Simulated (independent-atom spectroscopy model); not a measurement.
## BaMg₂Sb₂: microprobe k-ratios

Material: BaMg₂Sb₂, density 4.469 g/cm³ (from a cell in the Crystallography Open Database). Simulated microprobe data: single-scattering Monte Carlo (8000 tracks, Dirac elastic cross sections, Joy-Luo stopping), k-ratios against notional pure-element standards, absorption on the way out, no fluorescence or Coster-Kronig feeding. H to Be give no line.

Input settings:

```yaml
task: "epma"
elements: ["Ba", "Mg", "Sb"]
counts: [1, 2, 2]
density: 4.469   # g/cm^3
beam_energy: 15.0   # keV
take_off_angle: 52.5   # deg
```

Beam 15 keV at normal incidence, take-off angle 52.5°.

```
 line  mass share (%)  k-ratio  k / mass fraction  escaping fraction  mean depth (nm)
Ba Lα            32.0    0.280               0.88               0.88              340
Mg Kα            11.3   0.0658               0.58               0.40              410
Sb Lα            56.7    0.548               0.97               0.91              360
```

Run: 0.78 s of CPU time on 1 thread of Intel(R) Xeon(R) Processor @ 2.60GHz (shared host), peak memory 0.87 GiB. The time includes the standards where they had not yet been cached.
